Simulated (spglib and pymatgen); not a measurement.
CoBr2 structure problem

The cell below is in an arbitrary setting: basis, origin, orientation and order of atoms are not standard.

```cif
data_Br2Co
_chemical_formula_sum 'Br2 Co1'
_space_group_name_H-M_alt 'P 1'
_space_group_IT_number 1
_cell_length_a 7.42535
_cell_length_b 3.74319
_cell_length_c 6.41283
_cell_angle_alpha 90.000
_cell_angle_beta 149.728
_cell_angle_gamma 104.599
loop_
_space_group_symop_operation_xyz
  'x, y, z'
loop_
_atom_site_label
_atom_site_type_symbol
_atom_site_fract_x
_atom_site_fract_y
_atom_site_fract_z
_atom_site_occupancy
Br1 Br 0.09819 0.41772 0.33135 1
Br2 Br 0.76485 0.75105 0.55409 1
Co1 Co 0.43152 0.08438 0.44272 1
```

### Question
Reduce this cell to its standard setting and name the space group.

### Answer
Trigonal, point group -3m, Pearson symbol hP3, CdI2 type structure; the primitive cell holds 3 atoms. Sites, in one of the equivalent choices of origin:

Space group P-3m1 (No. 164); a = 3.7432 Å, b = 3.7432 Å, c = 6.4128 Å, α = 90.00°, β = 90.00°, γ = 120.00°

| atom | site | symmetry | x | y | z |
|---|---|---|---|---|---|
| Co | 1a | -3m. | 0.0000 | 0.0000 | 0.0000 |
| Br | 2d | 3m. | 0.3333 | 0.6667 | 0.2220 |

Structure: Materials Project mp-30033, relaxed with DFT. Worked out with spglib and pymatgen to 0.01 Å.
